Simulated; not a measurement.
CeInSi, settings compared

The input file (plane waves):

```yaml
crystal:
  lattice:
    - [0.0, 4.470199, 0.0]
    - [4.470199, 0.0, 0.0]
    - [2.235099, 2.235099, -8.211844]
  atoms:
    - { symbol: In, position: [0.5, 0.0, 0.0] }
    - { symbol: In, position: [0.0, 0.5, 0.0] }
    - { symbol: Ce, position: [0.326, 0.326, 0.348] }
    - { symbol: Ce, position: [0.674, 0.674, 0.652] }
    - { symbol: Si, position: [0.124, 0.124, 0.752] }
    - { symbol: Si, position: [0.876, 0.876, 0.248] }
  symmetry: { tolerance: 0.0003 }
kpoints:
  mp_grid: { grid: [4, 4, 4], shift: [0, 0, 0] }
magnetization:
  spin_polarized: false
scf:
  occupations: { method: fermi_dirac }
hamiltonian:
  pseudopotentials: { kind: paw }
  xc: pbe
  hubbard:
    projectors: all-electron-ortho-atomic
    sites: [{ species: Ce, l: f, u_eff: 2.16 }]
basis:
  ecutwfc: 420
output:
  forces: true
  stress: true
  eigenvalues: true
```

Launch command:

```bash
dft run input.yaml --threads 1 --pin off --max-ram 2560MiB --backend cpu --events-out ev --progress --plain --runs-dir out
```

Origin of the cell: a known structure type with other elements, at an estimated volume, so it need not be a known compound.

The smearing width isn't typed, so it takes its default of 0.1 eV.

Output of this run (shortened):

```
In: projections on atomic orbitals take those of the free atom [Kr] 4d10 5s2 5p1, of charge +0.00 (hamiltonian.pseudopotentials.projection_atoms); the dataset's partial waves leave at most 3. […]
Ce: projections on atomic orbitals take those of the free atom [Kr 4d10] 4f1 5s2 5p6 5d1 6s2, of charge +0.00 (hamiltonian.pseudopotentials.projection_atoms); the dataset's partial waves leav […]
Si: projections on atomic orbitals take those of the free atom [Ne] 3s2 3p2, of charge +0.00 (hamiltonian.pseudopotentials.projection_atoms); the dataset's partial waves leave at most 6.1e-8 […]
band count auto-derived: 48, from the close of a first SCF at 35 (N_el = 58.0; filled up to band 29; 35 by the electrons, moments and atoms)
Pseudopotentials: kind: paw
Pseudopotential: In, paw, valence charge 13, recommended cutoff 420 eV (normal), In.paw
Pseudopotential: Ce, paw, valence charge 12, recommended cutoff 420 eV (normal), Ce.paw
Pseudopotential: Si, paw, valence charge 4, recommended cutoff 420 eV (normal), Si.paw
Functional definition: PBE
  exchange = pbe_x(kappa = kappa, mu = beta*pi^2/3)
  correlation = pbe_c(beta = beta)
Crystal: 6 atoms, lattice volume = 164.095 Å³
[… 11 lines left out …]
Initial density: superposition of atomic densities (chi_scale 0.1, normalization cell, long waves of neutral atoms under a Hubbard term (reshape's long-wave potential 0.17 eV rms, cloud 3.46 Å wide))
Functional: x = pbe(κ = 0.804, μ = 0.219515), c = pbe(β = 0.066725)
SCF iter   1: F=—  HF=-25626.522144 eV  Δρ=1.50e-1  dr2=2.74e1
SCF iter   2: F=—  HF=-25619.085702 eV  Δρ=7.54e-2  dr2=1.98e1  defer=19
SCF iter   3: F=—  HF=-25619.425242 eV  Δρ=8.33e-2  dr2=9.66e0
SCF iter   4: F=—  HF=-25619.314277 eV  Δρ=1.28e-1  dr2=3.43e1  defer=1  recentre
SCF iter   5: F=—  HF=-25618.289993 eV  Δρ=4.68e-2  dr2=3.73e0
[… 19 lines left out …]
SCF iter   6: F=—  HF=-25617.964070 eV  Δρ=3.42e-5  dr2=2.90e-6
SCF iter   7: F=—  HF=-25617.964072 eV  Δρ=4.39e-5  dr2=3.91e-6
SCF iter   8: F=—  HF=-25617.964072 eV  Δρ=1.32e-5  dr2=3.32e-7
SCF iter   9: F=—  HF=-25617.964072 eV  Δρ=9.71e-6  dr2=1.75e-7
SCF iter  10: F=-25617.964072 eV  HF=-25617.964072 eV  Δρ=5.32e-7  dr2=4.09e-10
SCF 2 converged in 10 iterations: F = -25617.964072 eV  dr2 = 4.09e-10
SCF converged after 29 iterations (19 of them on 35 bands)
Free energy (F): -25617.964072 eV
Harris-Foulkes:  -25617.964072 eV  (|F-HF|=1.96e-10)
Internal energy: -25617.499785 eV  (E = F + TS)
E sigma→0 (E₀):  -25617.731929 eV
Entropy (-TS):   -0.464287 eV (-77.381 meV/atom)
Fermi energy:    10.060239 eV
--- Per-component energies (eV) ---
  E_band       = -137.454651
  E_kinetic    = 1296.305401
  E_local      = -3734.102247  (includes V_loc(G=0)·N_el)
  E_nonlocal   = 692.845999
  E_hartree    = 1461.267712
  E_xc         = -984.299088
  E_vxc        = -783.089122  (∫ρ·V_xc dr)
  E_hubbard    = 1.911297  (on-site DFT+U / exact-exchange correction)
  E_vhub       = 1.617659  (the Hubbard potential's part of the band-sum identity)
  E_paw        = -20286.464031  (= ΣΔE_a)
  E_vpaw       = -533.568073  (= ΣTr[D̂ρ^β])
  E_aug_tail   = 0.000067  (compensation charges beyond the density's cutoff)
  E_ewald      = -4064.964896
  E_smearing   = -0.464287  (= −TS)
  Σ components = -25617.964072   (vs F -25617.964072, Δ=0.00e0)
--- Forces (eV/Å), atoms counted from 1 ---
  atom   1  In    -0.000000     0.000000     0.000000
  atom   2  In     0.000000    -0.000000     0.000000
  atom   3  Ce     0.000000     0.000000     0.668204
  atom   4  Ce    -0.000000    -0.000000    -0.668204
  atom   5  Si     0.000000     0.000000     1.274986
  atom   6  Si    -0.000000    -0.000000    -1.274986
  max |Σ_I F_I| component: 2.22e-16 eV/Å
--- Stress (GPa, compression-positive) ---
       -5.263456      -0.000000      -0.000000
       -0.000000      -5.263456      -0.000000
       -0.000000      -0.000000      -9.541010
  P = ⅓ Tr σ = -6.6893 GPa (-66.893 kbar)
Occupation matrices written to <dir>
```

The same input was run again with these changes:

1. `scf.convergence.dr2_threshold` default → 1.0e-08
2. `basis.ecutwfc` 420 → "80 eV"; `scf.max_iter` default → 80

```
 run        end  SCF iterations  P (GPa)  max force component (eV/Å)  gap on mesh (eV)  moment (μB)  ΔE(σ→0) (meV/atom)
base  converged              29    -6.69                       1.275              none            –                   0
   1  converged              31    -6.69                       1.275              none            –                0.00
   2  converged              13   -48.08                       4.636              none            –           151094.99
```

Energies are compared only where functional, datasets, charge and starting cell are the same.

Not properties of the system: run 2 (a cutoff far too low).

Caveats of the base run: no spin polarisation, so a magnetic state may lie lower; no spin-orbit coupling, though heavy elements are present; the k mesh is coarse if the cell is a metal.

Run 2: the cutoff lies below the datasets' advice.

Time of the base run: 16 s on 1 thread of Intel(R) Xeon(R) 6975P-C (Granite Rapids), with other jobs on the host, peak memory 0.67 GiB, from the program's own first density.
